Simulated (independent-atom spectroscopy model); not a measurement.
Pd: photoelectron survey

Material: Pd, density 12.02 g/cm³ (nominal value). Peak areas are calculated for a homogeneous solid (computed cross sections, dipole angular factors, TPP-2M paths, tabulated binding energies of the elements, no chemical shifts). The TPP-2M gap parameter is set to 0, which shortens the paths if the solid is an insulator. Listed are full shells bound by more than 14 eV, with kinetic energy above 150 eV and area above 1 % of the strongest (a doublet is listed only if both partners pass the cuts on binding and kinetic energy, and then whole if its stronger partner passes 1 %); Auger lines and the 2s levels of N, O and F are left out, and shallow levels are bands in real solids.

Input settings:

```yaml
task: "xps"
elements: ["Pd"]
counts: [1]
density: 12.02   # g/cm^3
photon_energy: 1486.7   # eV
source_analyser_angle: 60   # deg
valence_electrons: 10
tpp_gap_parameter: 0.0   # eV
```

Conditions: photon energy 1486.7 eV, 60° between source and analyser.

```
binding energy (eV)  assignment  relative intensity
               50.9    Pd 4p3/2                16.1
               55.7    Pd 4p1/2                 8.3
               87.1       Pd 4s                 7.7
              335.2    Pd 3d5/2               100.0
              340.5    Pd 3d3/2                68.9
              532.3    Pd 3p3/2                73.7
              559.9    Pd 3p1/2                36.1
              671.6       Pd 3s                25.2
```
